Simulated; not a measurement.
Total density of states per atom from DFT-PBEsol with PAW potentials, in 0.25 eV bins, energy from the Fermi level:

(E (eV), states/eV/atom): (-7.85, 0.26); (-7.60, 0.36); (-7.35, 0.44); (-7.10, 0.52); (-6.85, 0.30); (-6.60, 0.12); (-6.35, 0.10); (-6.10, 0.21); (-5.85, 0.25); (-5.60, 0.25); (-5.35, 0.25); (-5.10, 0.24); (-4.85, 0.22); (-4.60, 0.18); (-4.35, 0.15); (-4.10, 0.14); (-3.85, 0.14); (-3.60, 0.17); (-3.35, 0.18); (-3.10, 0.20); (-2.85, 0.23); (-2.60, 0.33); (-2.35, 0.54); (-2.10, 0.62); (-1.85, 0.61); (-1.60, 0.58); (-1.35, 0.58); (-1.10, 0.47); (-0.85, 0.57); (-0.60, 0.76); (-0.35, 5.14); (-0.10, 3.63); (0.15, 1.26); (0.40, 0.60); (0.65, 0.54); (0.90, 0.47); (1.15, 0.39); (1.40, 0.30); (1.65, 0.42); (1.90, 0.61); (2.15, 0.70); (2.40, 0.68); (2.65, 0.66); (2.90, 0.85); (3.15, 1.52); (3.40, 2.68); (3.65, 4.01); (3.90, 1.84); (4.15, 1.29); (4.40, 0.83); (4.65, 0.94)

### Question
Which of these materials gives this?
A) CeHg2, P6/mmm (Ce on 1a, Hg on 2d)
B) CoSn, P6/mmm (Co on 3f, Sn on 1a, Sn on 2d)
C) SmCrO3, cubic perovskite
D) SmGa2, P6/mmm (Sm on 1a, Ga on 2d)

### Answer
D, SmGa2, P6/mmm (Sm on 1a, Ga on 2d). Within 0.5 eV of the Fermi level: Sm 4f 81 %, Sm 5d 10 %, Ga 4p 8 %. Projections are on Löwdin-orthogonalised atomic valence shells; empty p or d shells of many metals are not among them.

The workflow started from an entry of the Crystallography Open Database (COD). Whether it is the stable phase at ambient conditions was not checked. The cell was relaxed with PBEsol under the symmetry of its start; whether a distortion lowers the energy is not shown. The relaxed cell is far from the measured one: a = 4.45 Å and c = 3.68 Å, against 4.235 Å and 4.183 Å. Spin order of the final state: ferromagnetic, the only order run, not a proven ground state. The cell computed holds one magnetic atom, so no antiferromagnetic order was within reach. Caveat: open 4f shells can settle in a state that is not the lowest. The program gave a warning on the electronic state, which may not be the lowest. No Hubbard U is applied, and the 4f peak at the Fermi level is a typical fault of semi-local functionals for open 4f shells, not a feature to expect in a measured spectrum. Scalar-relativistic: spin–orbit coupling is off unless named, which matters more the heavier the elements.

Potentials: the later of the program's two PAW sets.
